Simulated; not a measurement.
**Stiffness of compounds in space group R-3m**

Computed with DFT, PBEsol, all-electron LAPW, scalar-relativistic.

All compounds have space group R-3m with 2 atoms in the primitive cell. V0, B0 and B0′ come from third-order Birch–Murnaghan fits to pressures at five volumes, with shape and internal coordinates held; prototypes and MP cells needn't be known phases. No run is spin-polarised.

No spin–orbit coupling, which matters for the heavy atoms here.

InHg: In 3b (0.667 0.333 0.833), Hg 3a (0.000 0.000 0.000); shape as in a = 3.57 Å, b = 3.57 Å, c = 13.17 Å, α = 90.00°, β = 90.00°, γ = 120.00°; COD 2106113, reported; 11×11×11 mesh, smearing 0.05 eV; no spin
MgMo: Mg 3a (0.000 0.000 0.000), Mo 3b (0.667 0.333 0.833); shape as in a = 2.82 Å, b = 2.82 Å, c = 14.63 Å, α = 90.00°, β = 90.00°, γ = 120.00°; L11 type, relaxed by us; 13×13×13 mesh, smearing 0.03 eV; no spin
LiPb: Li 3b (0.333 0.667 0.167), Pb 3a (0.000 0.000 0.000); shape as in a = 4.99 Å, b = 4.99 Å, c = 6.19 Å, α = 90.00°, β = 90.00°, γ = 120.00°; COD 1523130, reported; 10×10×10 mesh, smearing 0.03 eV; no spin

| compound | V0 (Å³/atom) | B0 (GPa) | B0′ |
| --- | --- | --- | --- |
| InHg | 24.55 | ? | 5.5 |
| MgMo | ? | ? | 3.9 |
| LiPb | 21.57 | 37 | 4.9 |

Question: Fill in "B0 (GPa)" for the row "MgMo".

Answer: 130.

Question: Fill in "B0 (GPa)" for the row "InHg".

Answer: 42.

Question: What belongs in the row "MgMo", column "V0 (Å³/atom)"?

Answer: 16.74.

Timing: 22 timed runs behind this (inputs of 2 atoms) took 15 s to 3.1 min of wall time each (median 52 s), on one thread of Arm Neoverse V2 or Intel Xeon at 2.5 GHz (Skylake/Cascade Lake). Launch command of the longest: `dft run input.yaml --threads 1 --pin off --max-ram 2048MiB --backend cpu --events-out ev --progress --plain --runs-dir out`. The hosts were shared, so the times are rough. The program was a development build.
